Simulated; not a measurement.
Phonons of a relaxed structure of Zr by density-functional perturbation theory (low response-accuracy setting, no LO–TO term) at Γ and zone-boundary points with q components 0 or ½ of the primitive reciprocal vectors. Calculation: r2SCAN (plane waves to 500 eV, PAW, scalar-relativistic). Γ-centred k-mesh 16×16×10, Fermi–Dirac smearing 0.05 eV. The values are rounded to 5 cm⁻¹; in metals and narrow-gap cells they move by 10 % and more with mesh and smearing.

```yaml
crystal:
  lattice:
    - [3.24617, 0.00000, 0.00000]
    - [-1.62308, 2.81126, 0.00000]
    - [0.00000, 0.00000, 5.15112]
  atoms:
    - { symbol: Zr, position: [0.33333, 0.66667, 0.25000] }
    - { symbol: Zr, position: [0.66667, 0.33333, 0.75000] }
```

Space group P6₃/mmc (No. 194), hcp (Mg type).

| q | wavenumbers (cm⁻¹; i marks imaginary) |
|---|---|
| Γ | 0 (×3), 90 (×2), 145 |
| M (½, 0, 0) | 75, 85, 160 (×2), 180, 185 |
| A (0, 0, ½) | 60 (×4), 135 (×2) |
| L (½, 0, ½) | 130 (×4), 200 (×2) |

### Question
What do these wavenumbers say about the structure?

### Answer
No instability shows at these points (nothing beyond 15i cm⁻¹, the threshold used here). Other wavevectors were not sampled, so this does not prove stability.

No spin polarisation in the result.
